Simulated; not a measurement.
An input:

Input:
```yaml
crystal:
  lattice:
    - [1.8530198559, -7.3993890448, 0.0]
    - [1.8530198559, 7.3993890448, 0.0]
    - [0.0, 0.0, 3.6767823294]
  atoms:
    - { symbol: Zr, position: [0.894595824, 0.105404176, 0.25] }
    - { symbol: Zr, position: [0.105404176, 0.894595824, 0.75] }
    - { symbol: Si, position: [0.4468938103, 0.5531061897, 0.75] }
    - { symbol: Si, position: [0.5531061897, 0.4468938103, 0.25] }
    - { symbol: Si, position: [0.2502637718, 0.7497362282, 0.25] }
    - { symbol: Si, position: [0.7497362282, 0.2502637718, 0.75] }
kpoints:
  mp_grid: { grid: [11, 11, 11] }
  band_path:
    path:
      - [[0.0, 0.0, 0.0], [-0.5, 0.5, 0.0], [-0.2656786415, 0.7343213585, 0.0]]  # Γ-Y-C_0
      - [[0.2656786415, 0.2656786415, 0.0], [0.0, 0.0, 0.0], [0.0, 0.0, 0.5], [0.2656786415, 0.2656786415, 0.5]]  # Σ_0-Γ-Z-A_0
      - [[-0.2656786415, 0.7343213585, 0.5], [-0.5, 0.5, 0.5], [-0.5, 0.5, 0.0]]  # E_0-T-Y
      - [[0.0, 0.0, 0.0], [0.0, 0.5, 0.0], [0.0, 0.5, 0.5], [0.0, 0.0, 0.5], [-0.5, 0.5, 0.5]]  # Γ-S-R-Z-T
    npoints: 10
basis: { xc_grid: 2 }
hamiltonian:
  xc: pbe
  pseudopotentials: { kind: paw }
scf:
  n_extra_bands: 12
  convergence: { dr2_threshold: 0.0000000001 }
  occupations: { method: gaussian, width: 0.05 }
checkpoint: { write: metal.run }
output:
  forces: true
  stress: true
  eigenvalues: true
  cutoff_correction: 700 eV
  dos:
    e_range: [-15.0, 12.0]
    de: 0.05
    nscf_kmesh: { grid: [17, 17, 17] }
    projected: { site_lists: { cell: [Si, Zr] } }
```

Problem. How many symmetry operations and irreducible k-points will the run report?

Solution. 8 operations, 216 of 1331 k-points.

Problem. With a cutoff of 420 eV, how many plane waves at Γ?

Solution. 1979.

It took around 2.7 core-minutes (rough) on shared server cores.

Space group Cmcm. Symmetry was held in the PBE relaxation. The run is not spin-polarised.

Potentials: the later of the program's two PAW sets.

The program is a plane-wave DFT code.
